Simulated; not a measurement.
The relaxed structure here is a generated cell of CoO: the first start was made by placing the elements on the sites of a structure type, and the end was not matched to a known phase here, so it may be hypothetical. Known forms of CoO include space group No. 225.

One stationary structure of CoO. Space group P6₃/mmc (No. 194), NiAs type. Method: PBEsol (plane waves to 420 eV, PAW, scalar-relativistic).

```cif
data_Co2O2
_chemical_formula_sum 'O2 Co2'
_space_group_name_H-M_alt 'P 1'
_space_group_IT_number 1
_cell_length_a 2.75108
_cell_length_b 2.75108
_cell_length_c 5.34373
_cell_angle_alpha 90.000
_cell_angle_beta 90.000
_cell_angle_gamma 120.000
loop_
_space_group_symop_operation_xyz
  'x, y, z'
loop_
_atom_site_label
_atom_site_type_symbol
_atom_site_fract_x
_atom_site_fract_y
_atom_site_fract_z
_atom_site_occupancy
O1 O 0.33333 0.66667 0.25000 1
O2 O 0.66667 0.33333 0.75000 1
Co1 Co 0.00000 0.00000 0.50000 1
Co2 Co 0.00000 0.00000 0.00000 1
```

Predict the magnetic moment from PBEsol.

Net 0.00 μB/atom, antiferromagnetic.

Spin state reached: antiferromagnetic (net 0.00 μB/atom), from parallel starting moments; other spin orders were not run from this start. No Hubbard U is applied. A magnetic insulating state can be missed without it.

It was reached from a disturbed copy of a Pm-3m (No. 221) cell (CsCl type), against which it lies -0.42 eV/atom.
